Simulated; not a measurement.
TiN (rock salt, Fm-3m) at seven volumes, the unnamed program at the PBE level (PAW), scaled uniformly. One row is withheld.

| V (Å³/atom) | P (GPa) |
|---|---|
| 8.712 | 31.90 |
| 8.999 | 19.54 |
| 9.286 | 9.00 |
| 9.574 | 0.00 |
| 9.861 | -7.69 |
| 10.148 | -14.26 |
| 10.435 | ? |

Fit the shown pressures and predict the withheld one.

P = (3/2)B₀(x^(7/2) − x^(5/2))[1 + (3/4)(B′ − 4)(x − 1)] with x = (V₀/V)^(2/3). Least squares on the six rows gives V₀ = 9.574 Å³/atom, B₀ = 277 GPa, B′ = 4.24. At V = 10.435, x = 0.9442 and P = -19.88 GPa. The run itself gave -19.86 GPa.

The cell was relaxed with PBE under the symmetry of its start. The run is not spin-polarised.

Potentials: the later of the program's two PAW sets.
